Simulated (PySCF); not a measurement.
What different calculations give for C2H6BiBr (SMILES [CH3][Bi]([CH3])[Br])

**Molecular properties.** Dipole moment: 3.51 D (PBE/def2-TZVP, PySCF) [1]. Dipole moment: 3.72 D (PBE0/def2-TZVP, PySCF) [1]. Highest occupied level: -6.04 eV (PBE/def2-TZVP, PySCF) [1]. Highest occupied level: -7.10 eV (PBE0/def2-TZVP, PySCF) [1]. Mean static polarisability: 96.8 bohr³ (PBE/def2-TZVP, PySCF) [1]. Mean static polarisability: 94.9 bohr³ (PBE0/def2-TZVP, PySCF) [1]. Orbital gap: 3.61 eV (PBE/def2-TZVP, PySCF) [1]. Orbital gap: 5.39 eV (PBE0/def2-TZVP, PySCF) [1].

[1] gas phase, geometry B3LYP-D3(BJ)/def2-SVP.

Read each number with its level of theory.
